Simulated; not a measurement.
A run. Input:

Input:
```yaml
crystal:
  lattice:
    - [2.9579892311, 0.0, 0.0]
    - [0.0, 2.9579892311, 0.0]
    - [0.0, 0.0, 2.9579892311]
  atoms:
    - { symbol: Y, position: [0.0, 0.0, 0.0] }
    - { symbol: N, position: [0.5, 0.5, 0.5] }
kpoints:
  mp_grid: { grid: [14, 14, 14] }
basis: { xc_grid: 2 }
hamiltonian:
  xc: pbesol
  pseudopotentials: { paw: { folder: ./paw }, kind: paw }
scf:
  occupations: { method: gaussian, width: 0.05 }
relax:
  f_tol: 0.002
  max_steps: 60
  cell: { stress_tol: 0.015 }
output: { eigenvalues: true }
```

Output (shortened):

```
Pseudopotential: Y, paw, valence charge 11
Pseudopotential: N, paw, valence charge 5
Functional definition: PBEsol
Crystal: 2 atoms, lattice volume = 25.882 Å³
Basis set: ecut = 420 eV, 485 PW (Γ), exchange–correlation on 40×40×40 points (8 copies of the dense FFT grid, shifted against one another)
Bands: 12, of which v1, the nominal top of the filled ones, is band 8 counted from 1 (7 counted from 0)
Symmetry: 48 space group operations
Space group: Pm-3m (ITA 221), of the structure as read, at distance tolerance 3.0e-5 Å
k-points: 120 of 2744
SCF iter   1: F=—  HF=-4175.491515 eV  |F-HF|=—  |Δ(HF+E_count)|=         —  Δρ=3.59e-2  dr2=3.40e-1  ethr=3.10e-3  ⟨swp⟩=5.2  Hψ=7504  notcnv=0
preconditioner: auto → none
SCF iter   2: F=—  HF=-4175.465062 eV  |F-HF|=—  |Δ(HF+E_count)|=   2.65e-2  Δρ=1.74e-2  dr2=7.32e-2  ethr=2.12e-3  ⟨swp⟩=1.0  Hψ=2401  notcnv=0
SCF iter   3: F=—  HF=-4175.461941 eV  |F-HF|=—  |Δ(HF+E_count)|=   3.12e-3  Δρ=6.76e-4  dr2=7.58e-5  ethr=4.57e-4  ⟨swp⟩=2.1  Hψ=2031  notcnv=0
SCF iter   4: F=—  HF=-4175.461942 eV  |F-HF|=—  |Δ(HF+E_count)|=   1.15e-6  Δρ=2.25e-4  dr2=3.83e-6  ethr=4.74e-7  ⟨swp⟩=2.2  Hψ=2405  notcnv=0
SCF iter   5: F=—  HF=-4175.461944 eV  |F-HF|=—  |Δ(HF+E_count)|=   1.69e-6  Δρ=4.25e-5  dr2=3.58e-7  ethr=2.39e-8  ⟨swp⟩=2.1  Hψ=2288  notcnv=0
SCF iter   6: F=-4175.461944 eV  HF=-4175.461944 eV  |F-HF|=3.91e-9  |Δ(HF+E_count)|=   7.28e-8  Δρ=7.53e-6  dr2=8.09e-9  ethr=6.25e-10  ⟨swp⟩=5.0  Hψ=6558  notcnv=0
SCF 1 converged in 6 iterations: F = -4175.461944 eV  dr2 = 8.09e-9
relax step   1: F+E_penalty+E_count = -4175.46194391 eV  Δ(F+E_penalty+E_count) = +0.000e0 eV  max|allowed force component| = 0.0 eV/Å  Δτ_max = 0.0000 Å  P = +0.030 GPa  Ω = 25.882 Å³  (6 SCF iters, dr2 threshold 1.00e-7 eV, accepted)
Crystal: 2 atoms, lattice volume = 25.891 Å³
iter 1 solved again at ethr=4.09e-9 eV; its pass at ethr=3.10e-3 eV (dr2=6.55e-7 eV) is discarded
SCF iter   1: F=—  HF=-4175.461951 eV  |F-HF|=—  |Δ(HF+E_count)|=         —  Δρ=4.48e-5  dr2=6.21e-7  ethr=4.09e-9  ⟨swp⟩=1.6  Hψ=9076  notcnv=0
preconditioner: auto → none
SCF iter   2: F=—  HF=-4175.461932 eV  |F-HF|=—  |Δ(HF+E_count)|=   1.85e-5  Δρ=1.13e-5  dr2=4.65e-8  ethr=3.88e-9  ⟨swp⟩=1.8  Hψ=1604  notcnv=0
iter 3 did not close the SCF: its close was put off for the readings that it lacked (scf_convergence_deferred on its scf_iter line)
SCF iter   3: F=-4175.461932 eV  HF=-4175.461932 eV  |F-HF|=9.73e-11  |Δ(HF+E_count)|=   8.86e-9  Δρ=1.05e-6  dr2=3.11e-10  ethr=2.91e-10  ⟨swp⟩=2.0  Hψ=1786  notcnv=0
iter 4 did not close the SCF: its close was put off for the readings that it lacked (scf_convergence_deferred on its scf_iter line)
SCF iter   4: F=-4175.461932 eV  HF=-4175.461932 eV  |F-HF|=3.64e-12  |Δ(HF+E_count)|=  3.46e-11  Δρ=2.17e-7  dr2=6.02e-12  ethr=1.94e-12  ⟨swp⟩=2.4  Hψ=2113  notcnv=0
iter 5 did not close the SCF: its close was put off for the readings that it lacked (scf_convergence_deferred on its scf_iter line)
SCF iter   5: F=-4175.461932 eV  HF=-4175.461932 eV  |F-HF|=1.82e-12  |Δ(HF+E_count)|=  5.46e-12  Δρ=2.52e-8  dr2=1.16e-13  ethr=1.00e-12  ⟨swp⟩=1.0  Hψ=1440  notcnv=0
iter 6 did not close the SCF: its close was put off for the readings that it lacked (scf_convergence_deferred on its scf_iter line)
SCF iter   6: F=-4175.461932 eV  HF=-4175.461932 eV  |F-HF|=9.09e-13  |Δ(HF+E_count)|=  9.09e-13  Δρ=5.02e-9  dr2=7.86e-15  ethr=1.00e-12  ⟨swp⟩=1.0  Hψ=1440  notcnv=0
SCF iter   7: F=-4175.461932 eV  HF=-4175.461932 eV  |F-HF|=9.09e-13  |Δ(HF+E_count)|=    0.00e0  Δρ=1.52e-9  dr2=8.56e-16  ethr=1.00e-12  ⟨swp⟩=1.0  Hψ=3360  notcnv=0
SCF 2 converged in 7 iterations: F = -4175.461932 eV  dr2 = 8.56e-16
relax step   2: F+E_penalty+E_count = -4175.46193236 eV  Δ(F+E_penalty+E_count) = +1.155e-5 eV  max|allowed force component| = 0.0 eV/Å  Δτ_max = 0.0000 Å  P = -0.029 GPa  Ω = 25.891 Å³  energy of the carried Pulay correction = -1.160e-5 eV  (7 SCF iters, dr2 …
Crystal: 2 atoms, lattice volume = 25.886 Å³
iter 1 solved again at ethr=9.03e-10 eV; its pass at ethr=3.10e-3 eV (dr2=1.44e-7 eV) is discarded
SCF iter   1: F=—  HF=-4175.461957 eV  |F-HF|=—  |Δ(HF+E_count)|=         —  Δρ=2.07e-5  dr2=1.36e-7  ethr=9.03e-10  ⟨swp⟩=2.0  Hψ=9242  notcnv=0
preconditioner: auto → none
SCF iter   2: F=—  HF=-4175.461938 eV  |F-HF|=—  |Δ(HF+E_count)|=   1.84e-5  Δρ=4.95e-6  dr2=1.04e-8  ethr=8.53e-10  ⟨swp⟩=2.1  Hψ=1761  notcnv=0
iter 3 did not close the SCF: its close was put off for the readings that it lacked (scf_convergence_deferred on its scf_iter line)
SCF iter   3: F=-4175.461938 eV  HF=-4175.461938 eV  |F-HF|=8.91e-11  |Δ(HF+E_count)|=   1.82e-9  Δρ=7.51e-7  dr2=1.78e-10  ethr=6.50e-11  ⟨swp⟩=2.0  Hψ=1691  notcnv=0
iter 4 did not close the SCF: its close was put off for the readings that it lacked (scf_convergence_deferred on its scf_iter line)
SCF iter   4: F=-4175.461938 eV  HF=-4175.461938 eV  |F-HF|=2.73e-12  |Δ(HF+E_count)|=  6.37e-12  Δρ=1.46e-7  dr2=2.67e-12  ethr=1.11e-12  ⟨swp⟩=2.1  Hψ=1830  notcnv=0
iter 5 did not close the SCF: its close was put off for the readings that it lacked (scf_convergence_deferred on its scf_iter line)
SCF iter   5: F=-4175.461938 eV  HF=-4175.461938 eV  |F-HF|=2.73e-12  |Δ(HF+E_count)|=  1.82e-12  Δρ=1.83e-8  dr2=4.49e-14  ethr=1.00e-12  ⟨swp⟩=1.0  Hψ=1440  notcnv=0
iter 6 did not close the SCF: its close was put off for the readings that it lacked (scf_convergence_deferred on its scf_iter line)
SCF iter   6: F=-4175.461938 eV  HF=-4175.461938 eV  |F-HF|=1.82e-12  |Δ(HF+E_count)|=  2.73e-12  Δρ=2.66e-9  dr2=9.79e-16  ethr=1.00e-12  ⟨swp⟩=1.0  Hψ=1440  notcnv=0
SCF iter   7: F=-4175.461938 eV  HF=-4175.461938 eV  |F-HF|=9.09e-13  |Δ(HF+E_count)|=  1.82e-12  Δρ=4.69e-10  dr2=7.42e-17  ethr=1.00e-12  ⟨swp⟩=1.0  Hψ=3360  notcnv=0
SCF 3 converged in 7 iterations: F = -4175.461938 eV  dr2 = 7.42e-17
relax step   3: F+E_penalty+E_count = -4175.46193839 eV  Δ(F+E_penalty+E_count) = -6.030e-6 eV  max|allowed force component| = 0.0 eV/Å  Δτ_max = 0.0000 Å  P =  0.000 GPa  Ω = 25.886 Å³  energy of the carried Pulay correction = -5.972e-6 eV  (7 SCF iters, dr2 …
Crystal: 2 atoms, lattice volume = 25.886 Å³
iter 1 solved again at ethr=3.09e-7 eV; its pass at ethr=3.10e-3 eV (dr2=4.95e-5 eV) is discarded
SCF iter   1: F=—  HF=-4175.461965 eV  |F-HF|=—  |Δ(HF+E_count)|=         —  Δρ=2.47e-6  dr2=7.74e-10  ethr=3.09e-7  ⟨swp⟩=3.1  Hψ=11379  notcnv=0
preconditioner: auto → none
SCF iter   2: F=—  HF=-4175.461947 eV  |F-HF|=—  |Δ(HF+E_count)|=   1.83e-5  Δρ=1.20e-6  dr2=2.30e-10  ethr=4.84e-12  ⟨swp⟩=3.2  Hψ=3164  notcnv=0
SCF iter   3: F=—  HF=-4175.461947 eV  |F-HF|=—  |Δ(HF+E_count)|=  1.36e-11  Δρ=6.68e-7  dr2=5.71e-11  ethr=1.44e-12  ⟨swp⟩=1.0  Hψ=1441  notcnv=0
SCF iter   4: F=—  HF=-4175.461947 eV  |F-HF|=—  |Δ(HF+E_count)|=  1.18e-11  Δρ=2.59e-7  dr2=1.15e-11  ethr=1.00e-12  ⟨swp⟩=2.3  Hψ=1787  notcnv=0
SCF iter   5: F=—  HF=-4175.461947 eV  |F-HF|=—  |Δ(HF+E_count)|=  2.73e-12  Δρ=1.39e-7  dr2=2.80e-12  ethr=1.00e-12  ⟨swp⟩=1.0  Hψ=1440  notcnv=0
iter 6 did not close the SCF: its close was put off for the readings that it lacked (scf_convergence_deferred on its scf_iter line)
SCF iter   6: F=-4175.461947 eV  HF=-4175.461947 eV  |F-HF|=1.82e-12  |Δ(HF+E_count)|=  9.09e-13  Δρ=7.51e-8  dr2=8.07e-13  ethr=1.00e-12  ⟨swp⟩=1.0  Hψ=1440  notcnv=0
iter 7 did not close the SCF: its close was put off for the readings that it lacked (scf_convergence_deferred on its scf_iter line)
SCF iter   7: F=-4175.461947 eV  HF=-4175.461947 eV  |F-HF|=9.09e-13  |Δ(HF+E_count)|=  1.82e-12  Δρ=3.18e-8  dr2=1.34e-13  ethr=1.00e-12  ⟨swp⟩=1.0  Hψ=1440  notcnv=0
iter 8 did not close the SCF: its close was put off for the readings that it lacked (scf_convergence_deferred on its scf_iter line)
SCF iter   8: F=-4175.461947 eV  HF=-4175.461947 eV  |F-HF|=0.00e0  |Δ(HF+E_count)|=  1.82e-12  Δρ=6.63e-9  dr2=5.95e-15  ethr=1.00e-12  ⟨swp⟩=1.0  Hψ=1440  notcnv=0
iter 9 did not close the SCF: its close was put off for the readings that it lacked (scf_convergence_deferred on its scf_iter line)
SCF iter   9: F=-4175.461947 eV  HF=-4175.461947 eV  |F-HF|=0.00e0  |Δ(HF+E_count)|=    0.00e0  Δρ=6.73e-10  dr2=6.36e-17  ethr=1.00e-12  ⟨swp⟩=1.0  Hψ=1440  notcnv=0
SCF iter  10: F=-4175.461947 eV  HF=-4175.461947 eV  |F-HF|=9.09e-13  |Δ(HF+E_count)|=  9.09e-13  Δρ=3.64e-11  dr2=2.01e-19  ethr=1.00e-12  ⟨swp⟩=1.2  Hψ=3417  notcnv=0
SCF 4 converged in 10 iterations: F = -4175.461947 eV  dr2 = 2.01e-19
relax step   4: F+E_penalty+E_count = -4175.46194690 eV  Δ(F+E_penalty+E_count) = -8.514e-6 eV  max|allowed force component| = 0.0 eV/Å  Δτ_max = 0.0000 Å  P = +0.000 GPa  Ω = 25.886 Å³  stress off target by 3.58e-4 GPa  SCF on the basis re-selected at this …
basis re-selected at this cell: Δ(F+E_penalty+E_count) = -8.514e-6 eV, ΔP = +0.000 GPa vs the last step
the relaxation is at rest under the 48 symmetry operations that the run kept from its start: a minimum is not shown …
SCF converged after 10 iterations
Stability not checked: this state was not tested for a lower state beside it, because too few of the mixer's solves of this state at the end of the SCF gave a …
Free energy (F): -4175.461947 eV
Harris-Foulkes:  -4175.461947 eV  (|F-HF|=9.09e-13)
Internal energy: -4175.461489 eV  (E = F + TS)
E sigma→0 (E₀):  -4175.461718 eV
Entropy (-TS):   -0.000458 eV (-0.229 meV/atom)
Fermi energy:    14.529110 eV
--- Per-component energies (eV) ---
  E_band       = -21.531382
  E_kinetic    = 446.686697
  E_local      = -485.639560  (includes V_loc(G=0)·N_el)
  E_nonlocal   = 62.777963
  E_hartree    = 148.359793
  E_xc         = -238.729079
  E_vxc        = -283.364634  (∫ρ·V_xc dr)
  E_paw        = -2886.173336  (= ΣΔE_a)
  E_vpaw       = -58.712332  (= ΣTr[D̂ρ^β])
  E_aug_tail   = 0.000900  (compensation charges beyond the density's cutoff)
  E_ewald      = -1222.921739
  E_core_change = 0.176872  (= ΣΔE_core)
  E_smearing   = -0.000458  (= −TS)
  E_closure    =  0.000000  (closes the sum)
  Σ components = -4175.461947   (vs F -4175.461947, Δ=0.00e0)
  [band-id]    e_kinetic+e_local+e_nonlocal+2·e_hartree+e_vxc+e_vpaw+e_augmentation_tail = -21.531382   (vs E_band -21.531382, Δ=-5.48e-9)
--- Forces (eV/Å), atoms counted from 1 ---
  atom   1  Y      0.00000000     0.00000000     0.00000000
  atom   2  N      0.00000000     0.00000000     0.00000000
  max |Σ_I F_I| component: 0.0 eV/Å
--- Stress (GPa, compression-positive) ---
        0.000358       0.000000       0.000000
        0.000000       0.000358       0.000000
        0.000000       0.000000       0.000358
  P = ⅓ Tr σ = 0.0004 GPa (0.004 kbar)
--- Band table (eV; the first three rows and the last of 120) ---
  k-point 0: bands = ["-27.5921", "-6.8361", "-6.8361", "-6.8361", "0.8236", "13.7917", "13.7917", "14.6184", "14.6184", "14.6184", "19.8105", "21.7810"]
  k-point 1: bands = ["-27.5818", "-6.9448", "-6.8271", "-6.8271", "0.9176", "13.4941", "13.8383", "14.5491", "14.5491", "14.8666", "20.0815", "21.7789"]
  k-point 2: bands = ["-27.5530", "-7.2363", "-6.8017", "-6.8017", "1.1757", "12.7696", "13.9731", "14.3561", "14.3561", "15.5694", "20.7501", "21.7876"]
  k-point 119: bands = ["-26.9925", "-7.9300", "-7.9300", "-7.9300", "3.1235", "9.5801", "9.5801", "9.5801", "22.6652", "22.6652", "22.6652", "24.5306"]
--- Relaxed structure (3 steps of the walk, 3 accepted, 1 SCFs on fresh bases) ---
  F+E_penalty+E_count = -4175.46194690 eV   max|allowed force component| = 0.0 eV/Å   (the final SCF, on the basis selected at the relaxed cell)
  cell:  # Å, volume = 25.8863 Å³
    - [2.9581707631902634, 0.0, 0.0]
    - [0.0, 2.9581707631902634, 0.0]
    - [0.0, 0.0, 2.9581707631902634]
  atoms:
    - { symbol: Y, position: [0.0, 0.0, 3.084202194246012e-49] }
    - { symbol: N, position: [0.5, 0.5, 0.5] }
```

Cost: very roughly 9 core-seconds on shared cores.

The start of the workflow was typed in or built on a structure type; neither database checked (COD, Materials Project) lists it. COD files the formula under space group No. 225, so this cell is another polymorph or a model. Whether it is the stable phase at ambient conditions was not checked. The PBEsol relaxation kept the symmetry of its start; its stability against distortions is not shown here. The run is not spin-polarised. Spin–orbit coupling is left out wherever it is not named.

Potentials: the earlier of the program's two PAW sets. The files were generated under PBE; for other functionals the program regenerates the frozen cores, and for LDA and PBEsol the local potential too.

The program is a plane-wave DFT code.
